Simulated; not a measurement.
HfSO:
```xyz
12
Lattice="5.6810 0.0000 0.0000 0.0000 5.6810 0.0000 0.0000 0.0000 5.6810" Properties=species:S:1:pos:R:3 pbc="T T T"
Hf     3.8628     4.6588     1.0223
Hf     4.6588     1.0223     3.8628
Hf     1.0223     3.8628     4.6588
Hf     1.8182     1.8182     1.8182
S      5.2197     2.3792     0.4613
S      3.3018     3.3018     3.3018
S      2.3792     0.4613     5.2197
S      0.4613     5.2197     2.3792
O      2.2997     3.3813     0.5408
O      0.5408     2.2997     3.3813
O      5.1402     5.1402     5.1402
O      3.3813     0.5408     2.2997
```

Relaxed with r²SCAN. Special points in fractions of this cell's reciprocal vectors: Γ (0.000, 0.000, 0.000); X (0.000, 0.500, 0.000); M (0.500, 0.500, 0.000); R (0.500, 0.500, 0.500); X1 (0.500, 0.000, 0.000).

Question: List the band energies nearest the valence-band maximum at these points for r²SCAN (plane waves, PAW).

Answer: In eV from the valence-band maximum; about four levels below and three above (degenerate sets whole), none deeper than 8.9 eV; points with the same levels are listed once.

```csv
k,below,above
Γ,-0.66 0.00 0.00 0.00,4.16 4.16 4.23 4.23 4.23
X,-0.68 -0.68 -0.43 -0.43,4.04 4.04 4.07 4.07
M,-0.88 -0.88 -0.69 -0.69,3.87 3.87 3.90 3.90
R,-0.71 -0.71 -0.71 -0.71,3.42 3.42 3.42 3.42
```

Space group P2_13. The first step of the workflow began from a Materials Project structure, measured or hypothetical; the Crystallography Open Database copy checked does not list it. Whether it is the stable phase at ambient conditions was not checked. The cell was relaxed with r²SCAN under the symmetry of its start; whether a distortion lowers the energy is not shown. The run is not spin-polarised. Spin–orbit coupling is left out wherever it is not named.

Potentials: the earlier of the program's two PAW sets.
